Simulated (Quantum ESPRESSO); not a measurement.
```yaml
crystal:
  lattice:
    - [4.95860, 0.00000, 0.00000]
    - [-2.47930, 4.29428, 0.00000]
    - [0.00000, 0.00000, 4.44728]
  atoms:
    - { symbol: Li, position: [0.66667, 0.33333, 0.50000] }
    - { symbol: Li, position: [0.33333, 0.66667, 0.50000] }
    - { symbol: Sn, position: [0.00000, 0.00000, 0.00000] }
    - { symbol: F, position: [0.32980, 0.32980, 0.25489] }
    - { symbol: F, position: [0.67020, 0.67020, 0.74511] }
    - { symbol: F, position: [0.67020, 0.00000, 0.25489] }
    - { symbol: F, position: [0.32980, 0.00000, 0.74511] }
    - { symbol: F, position: [0.00000, 0.67020, 0.25489] }
    - { symbol: F, position: [0.00000, 0.32980, 0.74511] }
```
The cell was made here from a computed Materials Project entry: strained by -2 % along the unique axis and by +1 % across it, atoms relaxed (PBE without dispersion, pw.x of a modified build of Quantum ESPRESSO, symmetry kept). The parent is Li2SnF6 in P-31m; whether this form has been observed was not checked. Stability against distortions was not tested.

A lattice sum over point charges, one formal value an element (Li +1, Sn +4, F -1), with no Sternheimer factor, costs far less than a self-consistent run. Taken along the main axis of each site's self-consistent tensor, it gives:

```tsv
site	V along that axis, point charges (a.u.)
F (atoms 4, 5, 6, 7, 8, 9)	0.144
```

Q: How do the values of PBE PAW (JTH datasets; density from pw.x of Quantum ESPRESSO, gradients reconstructed from it by a script) compare?

A: 
```csv
site,"Vzz, PAW (a.u.)",PAW over point charges
F,1.319,9.2
```
  Cores are frozen. Against all-electron runs on small test molecules, this scheme's |Vzz| missed by −6 to +4 % (−29 % in KF) on F.
